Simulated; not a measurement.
Input:

Input:
```yaml
crystal:
  lattice:
    - [-2.1235949478, 2.1235949478, 5.1047948704]
    - [2.1235949478, -2.1235949478, 5.1047948704]
    - [2.1235949478, 2.1235949478, -5.1047948704]
  atoms:
    - { symbol: Sr, position: [0.0, 0.0, 0.0] }
    - { symbol: Cu, position: [0.25, 0.75, 0.5] }
    - { symbol: Cu, position: [0.75, 0.25, 0.5] }
    - { symbol: Ge, position: [0.6269143855, 0.6269143855, 0.0] }
    - { symbol: Ge, position: [0.3730856145, 0.3730856145, 0.0] }
kpoints:
  mp_grid: { grid: [14, 14, 14] }
  band_path:
    path:
      - [[0.0, 0.0, 0.0], [0.0, 0.0, 0.5], [0.25, 0.25, 0.25], [0.0, 0.5, 0.0], [0.0, 0.0, 0.0], [0.5, 0.5, -0.5], [0.2932640115, 0.7067359885, -0.2932640115]]  # Γ-X-P-N-Γ-M-S
      - [[-0.2932640115, 0.2932640115, 0.2932640115], [0.0, 0.0, 0.0]]  # S_0-Γ
      - [[0.0, 0.0, 0.5], [-0.086528023, 0.086528023, 0.5]]  # X-R
      - [[0.5, 0.5, -0.086528023], [0.5, 0.5, -0.5]]  # G-M
    npoints: 12
hamiltonian:
  xc: r2scan
  pseudopotentials: { kind: paw }
scf:
  n_extra_bands: 10
  convergence: { dr2_threshold: 0.0000000001 }
  occupations: { method: gaussian, width: 0.05 }
checkpoint: { write: metal.run }
output:
  forces: true
  stress: true
  eigenvalues: true
  cutoff_correction: 700 eV
  dos:
    e_range: [-15.0, 12.0]
    de: 0.05
    nscf_kmesh: { grid: [21, 21, 21] }
    projected: { site_lists: { cell: [Cu, Ge, Sr] } }
```

Output (shortened):

```
Pseudopotential: Sr, paw, valence charge 10
Pseudopotential: Cu, paw, valence charge 19
Pseudopotential: Ge, paw, valence charge 14
Functional definition: r2SCAN
Crystal: 5 atoms, lattice volume = 92.083 Å³
Basis set: ecut = 500 eV, 2339 PW (Γ), exchange–correlation on 180×180×180 points (64 copies of the dense FFT grid, shifted against one another)
Bands: 48, of which v1, the nominal top of the filled ones, is band 38 counted from 1 (37 counted from 0)
Symmetry: 16 space group operations
Space group: I4/mmm (ITA 139), of the structure as read, at distance tolerance 4.5e-5 Å
k-points: 244 of 2744
SCF iter   1: F=—  HF=-25425.410405 eV  |F-HF|=—  |Δ(HF+E_count)|=         —  Δρ=2.64e-2  dr2=4.55e-1  dr2_τ=1.09e-2  ethr=1.77e-3  ⟨swp⟩=7.2  Hψ=49989  notcnv=0  defer=221
preconditioner: auto → Kerker (q_TF=auto, 2.642 Å⁻¹)
SCF iter   2: F=—  HF=-25425.478908 eV  |F-HF|=—  |Δ(HF+E_count)|=   6.85e-2  Δρ=1.69e-2  dr2=1.42e-1  dr2_τ=2.99e-3  ethr=5.98e-4  ⟨swp⟩=2.4  Hψ=18897  notcnv=0  defer=892
SCF iter   3: F=—  HF=-25425.431779 eV  |F-HF|=—  |Δ(HF+E_count)|=   4.71e-2  Δρ=5.85e-3  dr2=3.79e-2  dr2_τ=2.00e-4  ethr=1.87e-4  ⟨swp⟩=2.1  Hψ=19645  notcnv=0  defer=892
SCF iter   4: F=—  HF=-25425.425065 eV  |F-HF|=—  |Δ(HF+E_count)|=   6.71e-3  Δρ=1.49e-3  dr2=5.79e-3  dr2_τ=5.28e-5  ethr=4.98e-5  ⟨swp⟩=1.1  Hψ=13691  notcnv=0  defer=889
SCF iter   5: F=—  HF=-25425.424456 eV  |F-HF|=—  |Δ(HF+E_count)|=   6.09e-4  Δρ=1.30e-3  dr2=2.15e-3  dr2_τ=1.75e-5  ethr=7.62e-6  ⟨swp⟩=2.4  Hψ=15429  notcnv=0  defer=889
SCF iter   6: F=—  HF=-25425.424213 eV  |F-HF|=—  |Δ(HF+E_count)|=   2.43e-4  Δρ=4.10e-4  dr2=2.36e-4  dr2_τ=3.23e-6  ethr=2.83e-6  ⟨swp⟩=2.0  Hψ=15039  notcnv=0  defer=889
SCF iter   7: F=—  HF=-25425.424208 eV  |F-HF|=—  |Δ(HF+E_count)|=   5.08e-6  Δρ=1.63e-4  dr2=2.27e-5  dr2_τ=1.72e-7  ethr=3.10e-7  ⟨swp⟩=2.0  Hψ=15248  notcnv=0  defer=889
SCF iter   8: F=—  HF=-25425.424209 eV  |F-HF|=—  |Δ(HF+E_count)|=   1.37e-6  Δρ=2.85e-5  dr2=8.84e-7  dr2_τ=2.49e-8  ethr=2.99e-8  ⟨swp⟩=2.0  Hψ=15395  notcnv=0  defer=889
SCF iter  13: F=-25425.424149 eV  HF=-25425.424149 eV  |F-HF|=1.09e-11  |Δ(HF+E_count)|=  3.38e-10  Δρ=1.28e-7  dr2=1.77e-11  dr2_τ=4.96e-13  ethr=1.00e-12  ⟨swp⟩=3.8  Hψ=45455  notcnv=0
SCF 1 converged in 13 iterations: F = -25425.424149 eV  dr2 = 1.77e-11
NSCF: frozen V_eff on 112 k-points
NSCF: frozen V_eff on 726 k-points
SCF converged after 13 iterations
Free energy (F): -25425.424149 eV
Harris-Foulkes:  -25425.424149 eV  (|F-HF|=1.09e-11)
Internal energy: -25425.422192 eV  (E = F + TS)
E sigma→0 (E₀):  -25425.423171 eV
Entropy (-TS):   -0.001957 eV (-0.391 meV/atom)
Estimated correction to a cutoff of 700 eV: -0.006420 eV
Fermi energy:    11.689684 eV
--- Per-component energies (eV) ---
  E_band       = -1243.114531
  E_kinetic    = 1069.187235
  E_local      = -16027.881231  (includes V_loc(G=0)·N_el)
  E_nonlocal   = 1831.264602
  E_hartree    = 7044.464528
  E_xc         = -470.589832
  E_vxc        = -564.782881  (∫ρ·V_xc dr)
  E_paw        = -10140.032403  (= ΣΔE_a)
  E_vpaw       = -1675.053617  (= ΣTr[D̂ρ^β])
  E_aug_tail   = 0.000343  (compensation charges beyond the density's cutoff)
  E_vtau       = 35.222152  (kinetic-family band-sum trace: ∫τ·v_τ [+ j·A + Jᵃ·Aᵃ] dr)
  E_ewald      = -8728.915650
  E_core_change = -2.919784  (= ΣΔE_core)
  E_smearing   = -0.001957  (= −TS)
  E_closure    =  0.000000  (closes the sum)
  Σ components = -25425.424149   (vs F -25425.424149, Δ=0.00e0)
  [band-id]    e_kinetic+e_local+e_nonlocal+2·e_hartree+e_vxc+e_vpaw+e_augmentation_tail+e_vtau = -1243.114341   (vs E_band -1243.114531, Δ=1.89e-4)
--- Forces (eV/Å), atoms counted from 1 ---
  atom   1  Sr     0.00000000     0.00000000     0.00000000
  atom   2  Cu     0.00000000     0.00000000     0.00000000
  atom   3  Cu     0.00000000     0.00000000     0.00000000
  atom   4  Ge     0.00000000     0.00000000    -0.00062610
  atom   5  Ge     0.00000000     0.00000000     0.00062610
  max |Σ_I F_I| component: 4.16e-17 eV/Å
--- Stress (GPa, compression-positive) ---
       -0.001843       0.000000       0.000000
        0.000000      -0.001843       0.000000
        0.000000       0.000000      -0.006466
  P = ⅓ Tr σ = -0.0034 GPa (-0.034 kbar)
--- Band table (eV; the first three rows and the last of 244) ---
  k-point 0: bands = ["-105.0366", "-105.0359", "-60.8709", "-60.8696", "-60.8533", "-60.8533", "-60.8459", "-60.8459", "-24.4124", "-13.1458", "-13.0845", "-13.0845", "-13.0270", "-13.0270", "-13.0254", "-13.0204", "-13.0136", "-13.0007", "-12.9899", …
  k-point 1: bands = ["-105.0366", "-105.0359", "-60.8708", "-60.8696", "-60.8533", "-60.8529", "-60.8463", "-60.8459", "-24.4117", "-13.1458", "-13.0848", "-13.0846", "-13.0272", "-13.0268", "-13.0252", "-13.0200", "-13.0137", "-13.0009", "-12.9897", …
  k-point 2: bands = ["-105.0366", "-105.0359", "-60.8707", "-60.8697", "-60.8534", "-60.8518", "-60.8474", "-60.8458", "-24.4098", "-13.1458", "-13.0858", "-13.0848", "-13.0277", "-13.0262", "-13.0246", "-13.0190", "-13.0138", "-13.0015", "-12.9890", …
  k-point 243: bands = ["-105.0366", "-105.0358", "-60.8709", "-60.8696", "-60.8533", "-60.8533", "-60.8459", "-60.8459", "-24.4120", "-13.1485", "-13.0899", "-13.0899", "-13.0287", "-13.0213", "-13.0213", "-13.0171", "-13.0088", "-13.0056", "-12.9864", …
```

Cost: very roughly 6 core-minutes on shared cores.

The first step of the workflow began from a Materials Project structure, measured or hypothetical; the Crystallography Open Database copy checked does not list it. Whether it is the stable phase at ambient conditions was not checked. The r²SCAN relaxation kept the symmetry of its start; whether a distortion lowers the energy is not shown. The run is not spin-polarised. Spin–orbit coupling is left out wherever it is not named.

Potentials: the later of the program's two PAW sets.

The program is a plane-wave DFT code.
